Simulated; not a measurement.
# HfGa, a known structure type with other elements, at an estimated volume

```
Ga Hf
1.0
     7.01156    0.00000    0.00000
     0.00000    3.83911    0.00000
     0.00000    0.00000    5.31592
Ga Hf
4 4
Direct
  0.04000 0.25000 0.63000
  0.46000 0.75000 0.13000
  0.54000 0.25000 0.87000
  0.96000 0.75000 0.37000
  0.17800 0.25000 0.12400
  0.32200 0.75000 0.62400
  0.67800 0.25000 0.37600
  0.82200 0.75000 0.87600
```

Level: PBE, no spin polarisation; 420 eV; 5×9×7 Γ-centred mesh; fermi-dirac occupations (width 0.1 eV); the program, fixed geometry.

(1) How is the charge shared?

(2) What does the stress say?

(3) What do density and ELF say about some of the short contacts?

(4) Which atom feels the largest force, and which way?

(5) Metal or insulator?

Origin: a known structure type with other elements, at an estimated volume, so it need not be a known compound.

Answers

(1) Bader charges in e: Hf +1.22, Ga -1.22. In the mean Hf gives up most and Ga takes most.

(2) The pressure is 7.4 GPa (compression positive), so with the atoms held at these fractions the cell would first expand; the forces are large, so a full relaxation may end otherwise. The principal stresses 4.4, 8.5, 9.1 GPa differ, so its shape would change too.

(3) Ga–Ga at 2.43 Å: least valence density 0.39 e/Å³ and ELF 0.43 there. Ga–Hf at 2.76 Å: least valence density 0.28 e/Å³ and ELF 0.28 there. Both are smooth PAW fields, read partly inside the augmentation spheres.

(4) The largest is on Ga4 (and as large on other atoms): 0.94 eV/Å, components (-0.25, 0.00, -0.91). It makes 128° with the line to a nearest neighbour, Ga1 at 2.43 Å.

(5) It is a metal, with about 4.4 states/eV a cell as the mean within 0.25 eV of the Fermi level, mostly Hf d (84 %) and Ga p (12 %).

Run time: the run behind this (8 atoms in its input) took 2.8 min of wall time on one thread (processor not recorded). The program was a development build.
